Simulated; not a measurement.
VC (rock salt, Fm-3m) under volume change, DFT-PBEsol with PAW potentials, scaled uniformly.

```json
[
 {"V (Å³/atom)": "7.936", "E − E(relaxed) (meV/atom)": "(withheld)", "P (GPa)": "(withheld)"},
 {"V (Å³/atom)": "8.198", "E − E(relaxed) (meV/atom)": "35.8", "P (GPa)": "23.09"},
 {"V (Å³/atom)": "8.459", "E − E(relaxed) (meV/atom)": "(withheld)", "P (GPa)": "(withheld)"},
 {"V (Å³/atom)": "8.721", "E − E(relaxed) (meV/atom)": "0.0", "P (GPa)": "0.00"},
 {"V (Å³/atom)": "8.983", "E − E(relaxed) (meV/atom)": "7.6", "P (GPa)": "-9.13"},
 {"V (Å³/atom)": "9.244", "E − E(relaxed) (meV/atom)": "29.1", "P (GPa)": "-16.96"},
 {"V (Å³/atom)": "9.506", "E − E(relaxed) (meV/atom)": "62.4", "P (GPa)": "-23.66"}
]
```

### Question
Fill in the missing entries.

### Answer

- 7.936, E − E(relaxed) (meV/atom): 85.0
- 7.936, P (GPa): 37.61
- 8.459, E − E(relaxed) (meV/atom): 8.5
- 8.459, P (GPa): 10.65

### Question
What does a third-order Birch–Murnaghan fit give for V₀, B₀ and B′?

### Answer
V₀ = 8.72 Å³/atom, B₀ = 328 GPa, B′ = 4.1.

The PBEsol relaxation kept the symmetry of its start; of distortions, only those at the zone centre were tested. The workflow began spin-polarised and lost its moments.

Potentials: the later of the program's two PAW sets.
